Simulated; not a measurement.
Task: BAsO4 in space group I-4 (No. 82; B on 2d, As on 2a, O on 8g) is relaxed with PBE (plane waves, PAW). What lattice parameters of the conventional cell result?

Result: a = 4.576 Å, c = 6.865 Å.

Task: Give the free coordinates with the occupied sites.

Result: In one choice of origin and axes:

```csv
atom,site,symmetry,x,y,z
B,2d,-4..,0.5000,0.0000,0.2500
As,2a,-4..,0.0000,0.0000,0.0000
O,8g,1,0.3459,0.2238,0.3670
```

Task: Is it a metal or does it have a gap at this level?

Result: A gap of 4.45 eV, indirect.

The first step of the workflow began from a Materials Project structure, measured or hypothetical; the Crystallography Open Database files this formula in space group No. 82, but the cells were not matched. Whether it is the stable phase at ambient conditions was not checked. The cell was relaxed with PBE under the symmetry of its start; whether a distortion lowers the energy is not shown. Scalar-relativistic: spin–orbit coupling is off unless named, which matters more the heavier the elements.

Potentials: the later of the program's two PAW sets.
